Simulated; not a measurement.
# Frozen-phonon scan for PbS (rock salt)

Starting cell, PbS (rock salt):

```
PbS
1.0
    0.00000     6.00918     6.00918
    3.00459     0.00000     3.00459
    3.00459     3.00459     0.00000
Pb S
2 2
Cartesian
  0.00000   0.00000   0.00000
  3.00459   3.00459   6.00918
  3.00459   3.00459   3.00459
  3.00459   6.00918   6.00918
```

The atoms are displaced by Q × the pattern below (from a DFPT mode at L = (0.5, 0.0, 0.0), largest move 1; Q in Å), at fixed cell. (q is in reciprocal vectors of the primitive cell; the cell shown is doubled to hold the pattern.)

```json
[
 {"atom": "Pb1", "x": "-0.577", "y": "0.577", "z": "0.577"},
 {"atom": "Pb2", "x": "0.577", "y": "-0.577", "z": "-0.577"}
]
```

Atoms not listed stay in place.

Computed with PBE (plane waves to 420 eV, PAW, scalar-relativistic). k mesh 5×10×10 (Γ-centred), Fermi-Dirac smearing 0.05 eV. The energy includes the smearing's −TS. Compression counts positive. PbS was relaxed with its symmetry unable to fall. Spin-orbit coupling is left out, though Pb is heavy. The relaxation of PbS began in P3_121 and ended in this group. ΔE is measured from the undisplaced structure.

```csv
Q (Å),ΔE (meV/cell),−dE/dQ from forces (eV/Å),P (GPa)
-0.180,259.1,2.857,0.64
-0.150,180.3,2.392,0.44
-0.120,115.6,1.921,0.28
-0.090,65.1,1.445,0.15
-0.060,29.0,0.965,0.06
-0.030,7.2,0.483,0.01
0.000,0.0,0.000,-0.01
0.030,7.2,-0.483,0.01
0.060,29.0,-0.965,0.06
0.090,65.1,-1.445,0.15
0.120,115.6,-1.921,0.28
0.150,180.3,-2.392,0.44
0.180,259.1,-2.857,0.64
```

Key numbers:

```
Property                                                                                                             Result
-----------------------------------------------------------  --------------------------------------------------------------
Energy at Q = 0.180 Å                                                                                        259.1 meV/cell
Space group of the distorted cell                                                        R-3m (No. 166), lowered from Fm-3m
Symmetry of the curve                                                                         even: the same for both signs
Shape of the curve                                           a single well with its minimum at or next to zero displacement
Harmonic wavenumber from the curvature (finite differences)                                                        103 cm⁻¹
Wavenumber by perturbation theory (DFPT, equivalent k mesh)                                                        103 cm⁻¹
```

The 13 points together took roughly 110 core-seconds.

(For displaced atoms, the force is minus the slope of the energy, and its curvature is a force constant, which sets phonon frequencies.)
